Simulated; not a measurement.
Simulated powder pattern, Cu Kα, λ = 1.54184 Å (kinematic, ideal powder, no thermal factors, no anomalous dispersion; the 30 strongest lines at most, above 1 %, up to 2θ = 90°):

```json
[
 {"2θ (°)": "39.35", "d (Å)": "2.290", "I/Imax (%)": "66"},
 {"2θ (°)": "43.30", "d (Å)": "2.089", "I/Imax (%)": "100"},
 {"2θ (°)": "56.87", "d (Å)": "1.619", "I/Imax (%)": "22"},
 {"2θ (°)": "68.63", "d (Å)": "1.367", "I/Imax (%)": "6.0"},
 {"2θ (°)": "74.08", "d (Å)": "1.280", "I/Imax (%)": "39"},
 {"2θ (°)": "82.09", "d (Å)": "1.174", "I/Imax (%)": "15"},
 {"2θ (°)": "84.65", "d (Å)": "1.145", "I/Imax (%)": "6.9"}
]
```

The pattern belongs to a structure relaxed with DFT-PBE with PAW potentials.

Task: Pick the material that matches.
A. GeSe, Pnma (Ge on 4c, Se on 4c)
B. SiRu, P2_13 (Si on 4a, Ru on 4a)
C. SiMo3, A15 (Cr3Si type)
D. Ru, body-centred tetragonal

Result: D, Ru, body-centred tetragonal

Task: Give the lattice parameters.

Result: a = 3.238 Å, c = 2.735 Å.

Space group I4/mmm (body-centred tetragonal). The start of the workflow was typed in or built on a structure type; neither database checked (COD, Materials Project) lists it. It is not the phase usual at ambient conditions (space group No. 194). The cell was relaxed with PBE under the symmetry of its start; its stability against distortions is not shown here. Magnetic state: ferromagnetic, chosen from 2 collinear starts compared on coarse meshes (ties went to the first, and starts can fall back to one state), not a proven ground state. Axis ratios of metals converge slowly with the k-mesh, so a and c are less sure than the volume.

Potentials: the earlier of the program's two PAW sets.
